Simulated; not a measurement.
A starting guess for MgS:

```xyz
12
Lattice="6.6414 0.0000 0.0000 0.0000 6.6414 0.0000 0.0000 0.0000 6.6414" Properties=species:S:1:pos:R:3 pbc="T T T"
Mg     1.6603     0.0000     3.3207
Mg     3.3207     1.6603     0.0000
Mg     3.3207     4.9810     0.0000
Mg     4.9810     0.0000     3.3207
Mg     0.0000     3.3207     4.9810
Mg     0.0000     3.3207     1.6603
S      1.6603     3.3207     0.0000
S      0.0000     1.6603     3.3207
S      0.0000     4.9810     3.3207
S      4.9810     3.3207     0.0000
S      3.3207     0.0000     4.9810
S      3.3207     0.0000     1.6603
```

Q: What pressure does the unnamed program at the r²SCAN level (PAW) find here?

A: 8.4 GPa.

Q: Cell and atoms are relaxed under the start's symmetry. What changes?

A: The volume grows by 14.4 % and the energy changes by -82 meV/atom; space group Pm-3n. Structure at the end of this first relaxation, on a coarse k-mesh:
```xyz
12
Lattice="6.9452 0.0000 0.0000 0.0000 6.9452 0.0000 0.0000 0.0000 6.9452" Properties=species:S:1:pos:R:3 pbc="T T T"
Mg     1.7363     0.0000     3.4726
Mg     3.4726     1.7363     0.0000
Mg     3.4726     5.2089     0.0000
Mg     5.2089     0.0000     3.4726
Mg     0.0000     3.4726     5.2089
Mg     0.0000     3.4726     1.7363
S      1.7363     3.4726     0.0000
S      0.0000     1.7363     3.4726
S      0.0000     5.2089     3.4726
S      5.2089     3.4726     0.0000
S      3.4726     0.0000     5.2089
S      3.4726     0.0000     1.7363
```

The start of the workflow was typed in or built on a structure type; neither database checked (COD, Materials Project) lists it. COD files the formula under space group No. 225. Whether it is the stable phase at ambient conditions was not checked. Symmetry was held in the r²SCAN relaxation; whether a distortion lowers the energy is not shown.

Potentials: the earlier of the program's two PAW sets. The files were generated under PBE; for other functionals the program regenerates the frozen cores, and for LDA and PBEsol the local potential too.
